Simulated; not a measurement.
In DFT-PBEsol with PAW potentials, Sn in the trigonal phase (R-3; Sn on 18f, Sn on 6c) relaxes to a = 11.289 Å, c = 6.564 Å. Sn on 6c has 4 nearest neighbours from 2.85 Å (tetrahedral).

Electronic character: metallic (no gap).

The highest mode at Γ lies at 22.0 meV.

The start of the workflow was typed in or built on a structure type; neither database checked (COD, Materials Project) lists it. It is not the phase usual at ambient conditions (space group No. 141). The cell was relaxed with PBEsol under the symmetry of its start; whether a distortion lowers the energy is not shown. The volume moved by -18 % from the start of the relaxation. Axis ratios of metals converge slowly with the k-mesh, so a and c are less sure than the volume. Spin–orbit coupling is left out wherever it is not named.

Potentials: the earlier of the program's two PAW sets. The files were generated under PBE; for other functionals the program regenerates the frozen cores, and for LDA and PBEsol the local potential too.
